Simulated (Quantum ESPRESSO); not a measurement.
# Quadrupole interaction in CsTlF3 (changed cell)

```yaml
crystal:
  lattice:
    - [0.00000, 4.73218, 4.87557]
    - [4.73218, 0.00000, 4.87557]
    - [4.73218, 4.73218, 0.00000]
  atoms:
    - { symbol: Cs, position: [0.75000, 0.75000, 0.75000] }
    - { symbol: Cs, position: [0.25000, 0.25000, 0.25000] }
    - { symbol: Tl, position: [0.50000, 0.50000, 0.50000] }
    - { symbol: Tl, position: [0.00000, 0.00000, 0.00000] }
    - { symbol: F, position: [0.76961, 0.23039, 0.23039] }
    - { symbol: F, position: [0.23039, 0.76961, 0.76961] }
    - { symbol: F, position: [0.23039, 0.76961, 0.23039] }
    - { symbol: F, position: [0.76961, 0.23039, 0.76961] }
    - { symbol: F, position: [0.22725, 0.22725, 0.77275] }
    - { symbol: F, position: [0.77275, 0.77275, 0.22725] }
```
The cell was made here from a computed Materials Project entry: strained by +2 % along the cube axis and by -1 % across it, atoms relaxed (PBE without dispersion, pw.x of a modified build of Quantum ESPRESSO, symmetry kept). The parent is CsTlF3 in Fm-3m; whether this form has been observed was not checked. Stability against distortions was not tested.

Convention: |Vzz| is the largest principal value, η_Q = (Vxx − Vyy)/Vzz, |C_Q| = |eQVzz/h|. Cores are frozen. Against all-electron runs on small test molecules, this scheme's |Vzz| missed by −6 to +4 % (−29 % in KF) on F. Tl had no test against all-electron runs. Spin–orbit coupling is left out, a limit on Tl.

Quadrupole moments taken as inputs (sizes, barn, from the tables of PySCF and pymatgen): ¹³³Cs 0.00343.

Problem. What do the calculations give at each independent site (field gradients by PBE PAW (JTH datasets; density from pw.x of Quantum ESPRESSO, gradients reconstructed from it by a script), 22.5 Ha, k-mesh 4×4×4 through Γ)?

Solution. 
```json
[
 {"site": "Cs (atoms 1, 2)", "site symmetry": "-4m2", "Vzz (a.u.)": "under 0.02", "η_Q": "–", "∣C_Q∣ (MHz)": "under 0.016 (¹³³Cs)"},
 {"site": "Tl1 (atom 3)", "site symmetry": "4/mmm", "Vzz (a.u.)": "0.423", "η_Q": "0.00", "∣C_Q∣ (MHz)": "–"},
 {"site": "Tl2 (atom 4)", "site symmetry": "4/mmm", "Vzz (a.u.)": "0.437", "η_Q": "0.00", "∣C_Q∣ (MHz)": "–"},
 {"site": "F1 (atoms 5, 6, 7, 8)", "site symmetry": "m2m", "Vzz (a.u.)": "1.092", "η_Q": "0.02", "∣C_Q∣ (MHz)": "–"},
 {"site": "F2 (atoms 9, 10)", "site symmetry": "4mm", "Vzz (a.u.)": "1.023", "η_Q": "0.00", "∣C_Q∣ (MHz)": "–"}
]
```
